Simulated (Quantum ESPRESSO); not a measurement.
**BaReH₉: field gradients at the nuclei**

```xyz
11
Lattice="3.5470 2.0478 2.4991 -3.5470 2.0478 2.4991 0.0000 -4.0957 2.4991" Properties=species:S:1:pos:R:3 pbc="T T T"
Ba     0.0000     0.0000     0.0000
Re     0.0000     0.0000     3.7486
H      1.6780     0.0000     3.7486
H     -0.8390     1.4532     3.7486
H     -0.8390    -1.4532     3.7486
H      0.5188     1.0890     4.9499
H     -1.2025    -0.0952     4.9499
H      0.6837    -0.9938     4.9499
H      0.6837     0.9938     2.5473
H      0.5188    -1.0890     2.5473
H     -1.2025     0.0952     2.5473
```
The geometry is a computed Materials Project entry, not a measured one. It is BaReH9 in R32; whether this form has been observed was not checked. Stability against distortions was not tested. The run has no spin polarisation.

Computed: field gradients by a PBE PAW density (pw.x of a modified build of Quantum ESPRESSO, JTH datasets) with the all-electron reconstruction of Petrilli and co-workers, 30 Ha, k-mesh 5×5×5 through Γ.

| site | site symmetry | Vzz (10²¹ V/m²) | η_Q | ∣C_Q∣ (MHz) |
|---|---|---|---|---|
| Ba (atom 1) | 32 | -12.77 | 0.00 | 75.6 (¹³⁷Ba) |
| Re (atom 2) | 32 | -2.51 | 0.00 | 125 (¹⁸⁷Re) |
| H1 (atoms 3, 4, 5) | 2 | 1.31 | 0.05 | 0.091 (²H) |
| H2 (atoms 6, 7, 8, 9, 10, 11) | 1 | 1.19 | 0.12 | 0.082 (²H) |

Quadrupole moments taken as inputs (sizes, barn, from the tables of PySCF and pymatgen): ¹³⁷Ba 0.245, ¹⁸⁷Re 2.07, ²H 0.00286.

Principal values are ordered |Vxx| ≤ |Vyy| ≤ |Vzz|, η = (Vxx − Vyy)/Vzz, and C_Q = eQVzz/h is given by its size. Cores are frozen. Against all-electron runs on small test molecules, this scheme's |Vzz| missed by −3 to +1 % on H. Ba, Re had no test against all-electron runs. Spin–orbit coupling is left out, a limit on Ba, Re. Static lattice: thermal averaging is not included.
